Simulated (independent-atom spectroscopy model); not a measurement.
Calculated core-loss signals from Born partial cross sections, each subshell integrated from its own tabulated edge; fine structure, white lines and giant resonances are missing. Listed are K, p, d and f edges from 35 to 3200 eV; where a pair is split by more than 0.35 of the window only the lower edge is given, and overlap of windows is ignored. Conditions: 80 keV beam, collection semi-angle 20 mrad, window 100 eV.

Question: Every element of the compound shows at least one peak. Which elements are present, and in what ratio?

```
edge (eV)  relative intensity
      200               100.0
      685                 2.2
     2822               0.035
```

In this model the signal per atom, relative to the largest, is 1.00 for the peak at 200, 0.0220 for the peak at 685.

Answer: ClF. Assignments: 200 Cl L2,3, 685 F K, 2822 Cl K. Intensity over signal per atom gives Cl 100.0/1.00 ≈ 100, F 2.2/0.0220 ≈ 100, in the ratio 1 : 1.
